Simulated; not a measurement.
Here is the system:

ZrMo:
```cif
data_MoZr
_chemical_formula_sum 'Mo1 Zr1'
_space_group_name_H-M_alt 'Pm-3m'
_space_group_IT_number 221
_space_group_name_Hall '-P 4 2 3'
_cell_length_a 3.29945
_cell_length_b 3.29945
_cell_length_c 3.29945
_cell_angle_alpha 90.000
_cell_angle_beta 90.000
_cell_angle_gamma 90.000
loop_
_atom_site_label
_atom_site_type_symbol
_atom_site_symmetry_multiplicity
_atom_site_Wyckoff_symbol
_atom_site_fract_x
_atom_site_fract_y
_atom_site_fract_z
_atom_site_occupancy
Mo1 Mo 1 a 0.00000 0.00000 0.00000 1
Zr1 Zr 1 b 0.50000 0.50000 0.50000 1
```

This is the PBEsol-relaxed structure.

Question: All from plane-wave PAW PBEsol, unless another level is named. Give the formation energy from the elements (no fitted shifts).

Answer: 0.073 eV/atom.

Question: Give the density of states at the Fermi level.

Answer: 1.9 states/eV per atom (mean over ±0.08 eV).

Question: Give the gap with spin–orbit coupling.

Answer: none (metallic).

The start of the workflow was typed in or built on a structure type; neither database checked (COD, Materials Project) lists it. Its standing as an ambient phase is unchecked. Symmetry was held in the PBEsol relaxation; of distortions, only those at the zone centre were tested. The run is not spin-polarised. The references are the lowest solids computed at this level, not always the standard phases. Scalar-relativistic: spin–orbit coupling is off unless named, which matters more the heavier the elements.

Potentials: the earlier of the program's two PAW sets. The files were generated under PBE; for other functionals the program regenerates the frozen cores, and for LDA and PBEsol the local potential too.
